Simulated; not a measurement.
# Property card for AlCr₃B₄

AlCr₃B₄:
```
CELL_PARAMETERS angstrom
      2.90295     0.00000     0.00000
      0.00000     2.91791     0.00000
      0.00000     0.00000     8.03629
ATOMIC_POSITIONS crystal
  Al 0.50000 0.50000 0.50000
  Cr 0.00000 0.00000 0.70290
  Cr 0.00000 0.00000 0.29710
  Cr 0.00000 0.50000 0.00000
  B  0.50000 0.00000 0.10774
  B  0.50000 0.00000 0.89226
  B  0.50000 0.50000 0.22324
  B  0.50000 0.50000 0.77676
```

Space group Pmmm (No. 47); conventional cell a = 2.903 Å, b = 2.918 Å, c = 8.036 Å, α = β = γ = 90.00°.

Method: DFT-PBEsol with PAW potentials. Structure relaxed to zero pressure with the same functional. Other levels are named where they apply.

### Cell and energy

```
Property                                                      Result
-----------------------------------------------------  -------------
Volume per atom                                              8.51 Å³
Density                                                   5.52 g/cm³
Formation energy from the elements (no fitted shifts)  -0.49 eV/atom
```

### Electronic structure

```
Item                                                                        Result
------------------------------------  --------------------------------------------
Electronic character                                             metallic (no gap)
Density of states at the Fermi level  0.51 states/eV per atom (mean over ±0.08 eV)
```

### Magnetism

```
Quantity                                          Result
--------------  ----------------------------------------
Magnetic order  non-magnetic (starting moments vanished)
```

### Mechanics

```
Property                                                                                                                                  Value
--------------------------------------------  -------------------------------------------------------------------------------------------------
Bulk modulus (Birch–Murnaghan fit)                                                                                                      260 GPa
Pressure derivative B′                                                                                                                      4.3
Elastic constants (relaxed ions, GPa)         C11 = 494, C22 = 572, C33 = 486, C12 = 138, C13 = 126, C23 = 138, C44 = 196, C55 = 177, C66 = 217
Mechanical stability                                                                                     stable (all eigenvalues of C positive)
Hill bulk and shear moduli                                                                                                      261 and 194 GPa
Young's modulus                                                                                                                         467 GPa
Poisson's ratio                                                                                                                            0.20
Debye temperature from the elastic constants                                                                                              955 K
```

### Phonons

```
Quantity                                       Result
-----------------------------  ----------------------
Highest zone-centre frequency                936 cm⁻¹
Zone-centre stability          no imaginary mode at Γ
```

The workflow started from a Materials Project entry (that database holds measured and hypothetical structures alike); the Crystallography Open Database files this formula in space group No. 47, but the cells were not matched. Its standing as an ambient phase is unchecked. Symmetry was held in the PBEsol relaxation. The workflow began spin-polarised and lost its moments. As this level gives no gap, shear constants depend on the k-mesh and smearing (Fermi–Dirac, 0.1 eV here). As this level gives no gap, phonon frequencies hold no LO–TO term and depend on the k-mesh and smearing (Fermi–Dirac, 0.1 eV here). On the denser mesh and wider smearing of the elastic run this cell carries a stress of 0.4 GPa. The references are the lowest solids computed at this level, not always the standard phases.

Potentials: the later of the program's two PAW sets.
